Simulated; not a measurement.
The relaxed structure here is a generated cell of PbSe: the first start was made by placing the elements on the sites of a structure type, and the end was not matched to a known phase here, so it may be hypothetical. Known forms of PbSe include space group No. 225.

A relaxed structure of PbSe. Calculation: PBEsol (plane waves to 420 eV, PAW, scalar-relativistic).

```xyz
2
Lattice="3.7340 0.0000 0.0000 0.0000 3.7340 0.0000 0.0000 0.0000 3.8311" Properties=species:S:1:pos:R:3 pbc="T T T"
Pb     0.0000     0.0000     0.1782
Se     1.8670     1.8670     1.6414
```

Task: Find the space group and the Wyckoff positions (tolerance 0.01 Å).

Result: Space group P4mm (No. 99); a = 3.7340 Å, b = 3.7340 Å, c = 3.8311 Å, α = 90.00°, β = 90.00°, γ = 90.00°

| atom | site | symmetry | x | y | z |
|---|---|---|---|---|---|
| Pb | 1a | 4mm | 0.0000 | 0.0000 | 0.0465 |
| Se | 1b | 4mm | 0.5000 | 0.5000 | 0.4284 |

Task: Give the shortest distances between elements (the closest pairs, up to four, under 3.6 Å).

Result: Pb–Se 3.02 Å.

| Quantity | Value |
|---|---|
| Volume per atom | 26.71 Å³ |
| Density | 8.90 g/cm³ |
| Band gap | no gap (metallic) |
| Density of states at the Fermi level | about 0.32 states/eV/atom (0.05 eV Fermi–Dirac broadening, 13×13×12 k-mesh) |

No spin polarisation in the result.

The run could not lose the symmetry of its start: the end is stationary, and may be a saddle point rather than a minimum.

It was reached from a disturbed copy of a Pm-3m (No. 221) cell (CsCl type), against which it lies -0.01 eV/atom.
